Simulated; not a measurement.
An ordered 4-atom cell of TlScTe2 on the rocksalt lattice (R-3m), relaxed with r2SCAN, was run in a PAW code under altered settings. All numbers are computed, without spin polarisation but where a row says otherwise.

```
Tl Sc Te
1.0
     2.13148    1.23061    8.10375
    -2.13148    1.23061    8.10375
     0.00000   -2.46122    8.10375
Tl Sc Te
1 1 2
Direct
  0.00000 0.00000 0.00000
  0.50000 0.50000 0.50000
  0.23410 0.23410 0.23410
  0.76590 0.76590 0.76590
```

The base run's other keys:
```yaml
kpoints:
  mp_grid: { grid: [4, 4, 4] }
hamiltonian:
  xc: hse06
scf:
  occupations: { method: fermi_dirac, width: 0.02 }
  n_extra_bands: 5
```

It takes 22 iterations with 2487 plane waves at 420 eV and 13 k points, and leaves a mean stress of -0.03 GPa. The gap over this mesh is 0.633 eV. It ran on 4 threads of Arm Neoverse N1, on a shared host.

Outcomes, with energy and stress as changes against the base:
```
                                    setting    outcome  ΔF (meV/atom)  Δ mean stress (GPa)  gap on the mesh (eV)  iterations  wall time
                      hamiltonian.xc: wpbeh  converged              –                 +0.3                 0.608          23       64 s
PBE hybrid, exx coeff 1.0, omega 0.2078 1/Å  converged              –                 -1.0                 2.366          41       99 s
                        scf.mixing.ndim: 30  converged            0.0                  0.0                 0.633          22       64 s
```
A dash marks a value that wasn't obtained or can't be compared. Stress is positive in compression. The base took 68 s.

- hamiltonian.xc: wpbeh. The mean stress moves by +0.3 GPa and the gap on the mesh by -0.025 eV (to 0.608). It's another functional on the same cell, so totals aren't comparable.
- PBE hybrid, exx coeff 1.0, omega 0.2078 1/Å. That is 100 % exact exchange, screened with ω = 0.2078 1/Å, against HSE06's 25 % screened at 0.208 1/Å. The mean stress moves by -1.0 GPa and the gap on the mesh by +1.733 eV (to 2.366). Totals of different functionals aren't comparable.

Within 1 meV an atom, 0.1 GPa and 0.005 eV of the base stay: scf.mixing.ndim: 30.

Spin-orbit coupling is left out; in compounds of Pb, Bi, Tl or Hg it can lower a gap by up to about 1 eV, split its edges or invert the bands.

The program warns that its thresholds are loose for a hybrid's stress.
